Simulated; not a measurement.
P:
```xyz
1
Lattice="0.0000 1.9081 1.9081 1.9081 0.0000 1.9081 1.9081 1.9081 0.0000" Properties=species:S:1:pos:R:3 pbc="T T T"
P      0.0000     0.0000     0.0000
```

This is the LDA-relaxed structure.

Problem. All from LDA (plane waves, PAW), unless another level is named. Give the electronic character.

Solution. metallic (no gap).

Problem. Predict the density of states at the Fermi level.

Solution. 0.51 states/eV per atom (mean over ±0.08 eV).

Space group Fm-3m (fcc (Cu type)). The start of the workflow was typed in or built on a structure type; neither database checked (COD, Materials Project) lists it. It is not the phase usual at ambient conditions (space group No. 64). The cell was relaxed with LDA under the symmetry of its start. At this level the phase is mechanically unstable.

Potentials: the earlier of the program's two PAW sets. The files were generated under PBE; for other functionals the program regenerates the frozen cores, and for LDA and PBEsol the local potential too.
